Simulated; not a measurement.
Here is the system:

SnGeO$_{3}$:
```xyz
5
Lattice="3.6324 0.0000 0.0000 0.0000 3.6324 0.0000 0.0000 0.0000 4.6667" Properties=species:S:1:pos:R:3 pbc="T T T"
Ge     1.8162     1.8162     2.3047
Sn     0.0000     0.0000     0.1235
O      1.8162     1.8162     4.0491
O      1.8162     0.0000     1.6753
O      0.0000     1.8162     1.6753
```

This is the PBEsol-relaxed structure.

Task: All from the unnamed program at the PBEsol level (PAW), unless another level is named. Estimate the electronic character.

Result: metallic (no gap).

Task: What about the formation energy from the elements (no fitted shifts)?

Result: -1.36 eV/atom.

Task: And the density of states at the Fermi level?

Result: 0.11 states/eV per atom (mean over ±0.08 eV).

Task: Predict the gap with spin–orbit coupling.

Result: none (metallic).

Space group P4mm. A made-up cell: these elements were put on the sites of a structure type; neither database checked (COD, Materials Project) lists it. Whether it is the stable phase at ambient conditions was not checked. The cell was relaxed with PBEsol under the symmetry of its start; its stability against distortions is not shown here. The references are the lowest solids computed at this level, not always the standard phases (solids in place of the gases). Spin–orbit coupling is left out wherever it is not named.

Potentials: the earlier of the program's two PAW sets. The files were generated under PBE; for other functionals the program regenerates the frozen cores, and for LDA and PBEsol the local potential too.
